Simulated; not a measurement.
With DFT-r²SCAN with PAW potentials, Te$_{2}$Au in the monoclinic phase (C2/m; Au on 2a, Te on 4i) relaxes to a = 7.250 Å, b = 4.207 Å, c = 5.179 Å, β = 90.1°. Au has 6 nearest neighbours from 2.78 Å (octahedral). Against the elements it lies at -0.052 eV/atom, with no fitted shifts.

Electronic character: metallic (no gap).

Bader charges are Au -0.27, Te +0.13 e.

The workflow started from an entry of the Crystallography Open Database (COD), which files this formula under 3 space groups. Its standing as an ambient phase is unchecked. Symmetry was held in the r²SCAN relaxation; whether a distortion lowers the energy is not shown. With an odd number of electrons in the cell and no spin polarisation, the count alone makes it a metal. The references are the lowest solids computed at this level, not always the standard phases. Spin–orbit coupling is left out wherever it is not named.

Potentials: the later of the program's two PAW sets.
